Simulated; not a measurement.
According to LDA in a plane-wave PAW code, AlB2 in the hexagonal phase (P6/mmm; Al on 1a, B on 2d) relaxes to a = 2.974 Å, c = 3.229 Å. Its formation energy from the elements is -0.075 eV/atom, with no fitted shifts.

Electronic character: metallic (no gap).

The bulk modulus is 192 GPa. The relaxed-ion elastic constants in GPa are C11 = 595, C12 = 104, C13 = 2.5, C33 = 427, C44 = 46.3. The elastic constants imply a Debye temperature near 1030 K. The highest mode at Γ lies at 997 cm⁻¹.

The cell was relaxed with LDA under the symmetry of its start; of distortions, only those at the zone centre were tested. As this level gives no gap, shear constants depend on the k-mesh and smearing (Fermi–Dirac, 0.1 eV here). As this level gives no gap, phonon frequencies hold no LO–TO term and depend on the k-mesh and smearing (Fermi–Dirac, 0.1 eV here). The references are the lowest solids computed at this level, not always the standard phases.

Potentials: the later of the program's two PAW sets.
